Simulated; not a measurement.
**Is this Sr₃Bi stable against decomposition?**

Level of theory: DFT PBE, scalar-relativistic, plane waves, PAW. All cells share a 420 eV cutoff and Γ-centred k meshes spaced at most about 0.3 Å⁻¹ (about 0.25 or finer for metals, 2π included). No spin polarisation.

The zero of energy is the elements' standard structures at the same level; no fitted shifts are applied.

These are static total energies at zero pressure. These runs have no spin–orbit coupling, which can matter for Bi.

The competitors are the elements and 7 reference phases of this chemical system (from databases or known types: Sr11Bi10, Sr2Bi, Sr2Bi3, Sr3Bi, Sr4Bi3, Sr5Bi3, SrBi3), relaxed at the same level; other known phases may be missing.

The candidate was reached from: ZnCu3 type (P-6m2).

```
CELL_PARAMETERS angstrom
4.76701 0.00000 0.00000
-2.38350 4.12835 0.00000
0.00000 0.00000 10.88432
ATOMIC_POSITIONS crystal
Sr 0.66667 0.33333 0.50000
Sr 0.33333 0.66667 0.17334
Sr 0.33333 0.66667 0.82666
Bi 0.66667 0.33333 0.00000
```

Question: Is it stable, and against what?

Answer: Not stable. Its formation energy is -0.335 eV/atom. The lowest competing mixture at this composition is this:

```tsv
phase	space group	source	share of atoms	ΔE_f (eV/atom)
Sr	-	element	0.3333	0.000
Sr5Bi3	P6_3/mcm (No. 193)	Materials Project	0.6667	-0.887
```

The mixture lies at -0.591 eV/atom, and the candidate lies 0.26 eV/atom above it. The candidate matches no cell in the subsets of the Crystallography Open Database and the Materials Project at hand. A phase this far over the hull is unlikely to be made.
